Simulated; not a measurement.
Ba2N (space group R-3m), energy against volume

Ba2N (space group R-3m)

```cif
data_Ba2N
_chemical_formula_sum 'Ba2 N1'
_space_group_name_H-M_alt 'P 1'
_space_group_IT_number 1
_cell_length_a 7.94181
_cell_length_b 7.94181
_cell_length_c 7.94181
_cell_angle_alpha 29.329
_cell_angle_beta 29.329
_cell_angle_gamma 29.329
loop_
_space_group_symop_operation_xyz
  'x, y, z'
loop_
_atom_site_label
_atom_site_type_symbol
_atom_site_fract_x
_atom_site_fract_y
_atom_site_fract_z
_atom_site_occupancy
Ba1 Ba 0.73212 0.73212 0.73212 1
Ba2 Ba 0.26788 0.26788 0.26788 1
N1 N 0.00000 0.00000 0.00000 1
```

The volume is varied about the relaxed value V₀ at fixed cell shape. The atoms relax within the cell's symmetry.

Calculation: PBE (plane waves to 420 eV, PAW, scalar-relativistic). k mesh 14×14×14 (Γ-centred), Fermi-Dirac smearing 0.05 eV. E stands for the smeared free energy. Compression counts positive. With the shape held, the modulus is that of even scaling; a crystal free to change shape is softer. Ba2N was relaxed with its symmetry unable to fall. ΔE is measured from the relaxed starting cell.

| V (Å³/cell) | ΔE (eV/atom) | P (GPa) |
|---|---|---|
| 95.72 | 0.025 | 2.5 |
| 98.37 | 0.014 | 1.8 |
| 101.03 | 0.006 | 1.1 |
| 103.69 | 0.001 | 0.5 |
| 106.35 | 0.000 | 0.0 |
| 109.01 | 0.001 | -0.5 |
| 111.67 | 0.005 | -0.9 |
| 114.33 | 0.011 | -1.3 |
| 116.99 | 0.019 | -1.6 |

Read from the data:

Pressure at the smallest volume: 2.5 GPa
Energy cost of the largest compression: 25 meV/atom
Energy cost of the largest expansion: 19 meV/atom
Bulk modulus at fixed cell shape B₀ (third-order Birch-Murnaghan fit): 19.9 GPa
Pressure derivative B₀′ (fit): 3.1
Equilibrium volume of the fit: 35.45 Å³/atom
Pressure for 5 % compression (fit): 1.1 GPa

(A scan under strain: stresses follow from slopes of the energy per volume, elastic moduli from its curvatures.)
